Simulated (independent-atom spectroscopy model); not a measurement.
**X-ray reflectivity of Au / Si**

Model calculation of the specular X-ray reflectivity by Parratt recursion with Névot-Croce roughness and Henke factors; no beam divergence or background; θ is the grazing angle of incidence, not 2θ. Photon energy 8047.8 eV; layers from the top.

```tsv
layer	density (g/cm³)	thickness (nm)	roughness of its top (nm)
Au	18.43	1.96	0.59
Si	2.33	substrate	0.18
```

```csv
θ (°),log₁₀ R
0.1,-0.02
0.15,-0.04
0.2,-0.07
0.25,-0.28
0.3,-0.45
0.35,-0.58
0.4,-0.70
0.45,-0.81
0.5,-0.91
0.55,-1.01
0.6,-1.11
0.65,-1.20
0.7,-1.29
0.75,-1.38
0.8,-1.47
0.85,-1.55
0.9,-1.64
0.95,-1.73
1,-1.82
1.05,-1.91
1.1,-2.00
1.15,-2.09
1.2,-2.18
1.25,-2.28
1.3,-2.37
1.35,-2.47
1.4,-2.57
1.45,-2.67
1.5,-2.78
1.55,-2.88
1.6,-2.99
1.65,-3.10
1.7,-3.21
1.75,-3.33
1.8,-3.44
1.85,-3.55
1.9,-3.66
1.95,-3.77
2,-3.87
2.05,-3.96
2.1,-4.04
2.15,-4.10
2.2,-4.16
2.25,-4.20
2.3,-4.23
2.35,-4.26
2.4,-4.28
2.45,-4.29
2.5,-4.31
2.55,-4.33
2.6,-4.35
2.65,-4.37
2.7,-4.39
2.75,-4.41
2.8,-4.43
2.85,-4.46
2.9,-4.49
2.95,-4.52
3,-4.55
3.05,-4.58
```

The reflectivity stays below one half from 0.3° on. Away from its ends the grid shows no minima deeper than 0.02 in log₁₀ R, and log₁₀ R is -4.6 at 3.05°.
